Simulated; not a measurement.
NiC (rock salt), relaxed with PBE (plane waves, PAW): a = 4.068 Å, b = 4.068 Å, c = 4.068 Å, α = 90.00°, β = 90.00°, γ = 90.00°.

- ΔH_f (eV/atom): 1.09
- B₀ by P(V) fit (GPa): 257

### Question
The same phase is relaxed and computed with r²SCAN in the same code. What are the cell and these values now?

### Answer
a = b = c = 4.0421 Å, α = β = γ = 90.00°.

- ΔH_f (eV/atom) = 1.03
- B₀ by P(V) fit (GPa) = 278

Typed or built starts, not in the databases checked: NiC, rock salt. Began spin-polarised and lost the moments: NiC, rock salt with PBE; NiC, rock salt with r²SCAN. All cells were relaxed under the symmetry of their starts (and spin orders); stability against distortions was not tested throughout.

Potentials: the earlier of the program's two PAW sets. The files were generated under PBE; for other functionals the program regenerates the frozen cores, and for LDA and PBEsol the local potential too.

The program is a plane-wave DFT code.

Formation energies count from the lowest solids of the elements computed at the same level, not from gases.
